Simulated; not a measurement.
A starting guess for PbSe:

```
CELL_PARAMETERS angstrom
      0.00000     3.01908     3.01908
      3.01908     0.00000     3.01908
      3.01908     3.01908     0.00000
ATOMIC_POSITIONS crystal
  Se 0.00000 0.00000 0.00000
  Pb 0.50000 0.50000 0.50000
```

Task: What pressure does DFT-PBEsol with PAW potentials find here?

Result: 1.7 GPa.

Task: Cell and atoms are relaxed under the start's symmetry. What changes?

Result: The volume grows by 3.2 % and the energy changes by -5 meV/atom; space group Fm-3m. Structure at the end of this first relaxation, on a coarse k-mesh:
```
CELL_PARAMETERS angstrom
      0.00000     3.05087     3.05087
      3.05087     0.00000     3.05087
      3.05087     3.05087     0.00000
ATOMIC_POSITIONS crystal
  Se 0.00000 0.00000 0.00000
  Pb 0.50000 0.50000 0.50000
```

Symmetry was held in the PBEsol relaxation. Scalar-relativistic: spin–orbit coupling is off unless named, which matters more the heavier the elements.

Potentials: the later of the program's two PAW sets.
